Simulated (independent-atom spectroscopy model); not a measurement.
Simulated survey. Each area is atoms × Dirac-Hartree-Slater cross section × dipole angular factor (unpolarised light) × TPP-2M mean free path, with flat transmission and tabulated elemental binding energies, so there are no chemical shifts. The TPP-2M gap parameter is set to 0, which shortens the paths if the solid is an insulator. Listed are full shells bound by more than 14 eV, with kinetic energy above 150 eV and area above 1 % of the strongest (a doublet is listed only if both partners pass the cuts on binding and kinetic energy, and then whole if its stronger partner passes 1 %); Auger lines and the 2s levels of N, O and F are left out, and shallow levels are bands in real solids. Conditions: photon energy 1486.7 eV, 45° between source and analyser; density 4.409 g/cm³.

Question: Which composition gives this spectrum?

```csv
binding energy (eV),relative intensity
18.0,5.6
34.6,9.3
40.5,71.4
42.9,56.1
45.6,4.1
83.0,4.0
200.0,46.8
202.0,24.0
260.5,100.0
270.0,45.1
273.9,69.1
446.8,45.5
518.7,17.0
625.4,12.9
```

In this model the signal per atom, relative to the largest, is 0.156 for the peak at 200.0, 1.00 for the peak at 260.5.

A. Re₂Cl
B. ReCl₄
C. ReCl₃
D. ReCl₆

Answer: C. Assignments: 18.0 Cl 3s, 34.6 Re 5p3/2, 40.5 Re 4f7/2, 42.9 Re 4f5/2, 45.6 Re 5p1/2, 83.0 Re 5s, 200.0 Cl 2p3/2, 202.0 Cl 2p1/2, 260.5 Re 4d5/2, 270.0 Cl 2s, 273.9 Re 4d3/2, 446.8 Re 4p3/2, 518.7 Re 4p1/2, 625.4 Re 4s. Intensity over signal per atom gives Cl 46.8/0.156 ≈ 300, Re 100.0/1.00 ≈ 100, in the ratio 3 : 1.
